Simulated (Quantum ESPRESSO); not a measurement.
**K$_{3}$YF$_{6}$: field gradients at the nuclei**

```
CELL_PARAMETERS angstrom
      0.00000     4.71811     4.71811
      4.71811     0.00000     4.71811
      4.71811     4.71811     0.00000
ATOMIC_POSITIONS crystal
  K  0.75000 0.75000 0.75000
  K  0.25000 0.25000 0.25000
  K  0.50000 0.50000 0.50000
  Y  0.00000 0.00000 0.00000
  F  0.76883 0.23117 0.23117
  F  0.23117 0.76883 0.76883
  F  0.23117 0.76883 0.23117
  F  0.76883 0.23117 0.76883
  F  0.23117 0.23117 0.76883
  F  0.76883 0.76883 0.23117
```
The geometry is a computed Materials Project entry, not a measured one. It is K3YF6 in Fm-3m; whether this form has been observed was not checked. Stability against distortions was not tested. Forces on the atoms reach 0.16 eV/Å at this level. The run has no spin polarisation.

Computed: field gradients by PBE PAW (JTH datasets; density from pw.x of a modified build of Quantum ESPRESSO, gradients reconstructed from it by a script), 22.5 Ha, k-mesh 4×4×4 through Γ.

```csv
site,site symmetry,Vzz (10²¹ V/m²),η_Q,∣C_Q∣ (MHz)
"K1 (atoms 1, 2)",-43m,0,–,0 (³⁹K)
K2 (atom 3),m-3m,0,–,0 (³⁹K)
Y (atom 4),m-3m,0,–,–
"F (atoms 5, 6, 7, 8, 9, 10)",4mm,-0.22,0.00,–
```

Quadrupole moments taken as inputs (sizes, barn, from the tables of PySCF and pymatgen): ³⁹K 0.0585.

Convention: |Vzz| is the largest principal value, η_Q = (Vxx − Vyy)/Vzz, |C_Q| = |eQVzz/h|. Cores are frozen. Against all-electron runs on small test molecules, this scheme's |Vzz| missed by −6 to +4 % (−29 % in KF) on F. Static lattice: thermal averaging is not included.
